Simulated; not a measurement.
An input:

Input:
```yaml
crystal:
  lattice:
    - [2.7344773063, 0.0, 0.0]
    - [-1.3672386531, 2.3681268133, 0.0]
    - [0.0, 0.0, 4.3084455228]
  atoms:
    - { symbol: Os, position: [0.3333333333, 0.6666666667, 0.75] }
    - { symbol: Os, position: [0.6666666667, 0.3333333333, 0.25] }
kpoints:
  mp_grid: { grid: [17, 17, 10] }
hamiltonian:
  xc: r2scan
  dispersion: d4
  pseudopotentials: { kind: paw }
scf:
  occupations: { method: gaussian, width: 0.1 }
relax:
  f_tol: 0.01
  max_steps: 60
  cell: { stress_tol: 0.015 }
output: { eigenvalues: true }
```

Problem. How many symmetry operations and irreducible k-points will the run report?

Solution. 24 operations, 198 of 2890 k-points.

Problem. With a cutoff of 500 eV, how many plane waves at Γ?

Solution. 687.

It took around 40 core-seconds (rough) on shared server cores.

Space group P6_3/mmc (hcp (Mg type)). The cell was relaxed with r²SCAN+D4 under the symmetry of its start. No spin polarisation was allowed. The pairwise dispersion correction was not fitted to metals. Spin–orbit coupling is left out wherever it is not named.

Potentials: the later of the program's two PAW sets.

The program is a plane-wave DFT code.
